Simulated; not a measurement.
A: TiC (rock salt), a = 4.328 Å, b = 4.328 Å, c = 4.328 Å, α = 90.00°, β = 90.00°, γ = 90.00°
B: Ni (fcc, Cu type), a = b = c = 3.4782 Å, α = β = γ = 90.00°
C: Mg$_{2}$Si (antifluorite type, space group Fm-3m), a = b = c = 6.338 Å, α = β = γ = 90.00°

Scan: energy over volume and axial ratio (atoms clamped). One method and one kind of scan serve all of them; meshes and ranges differ. All were relaxed with their symmetry unable to fall. Relaxed Ni ends ferromagnetic. TiC is run without spin polarisation. Other magnetic orders were not checked, so this need not be the ground state. (This holds for the magnetic or f-shell members.)

**Question.** Order them by shear modulus C′ = (C11 − C12)/2 (fitted) (highest first) at the level r2SCAN (plane waves to 500 eV, PAW, scalar-relativistic).

**Answer.** A (200 GPa), B (71 GPa), C (53 GPa)

(A scan under strain: stresses follow from slopes of the energy per volume, elastic moduli from its curvatures.)
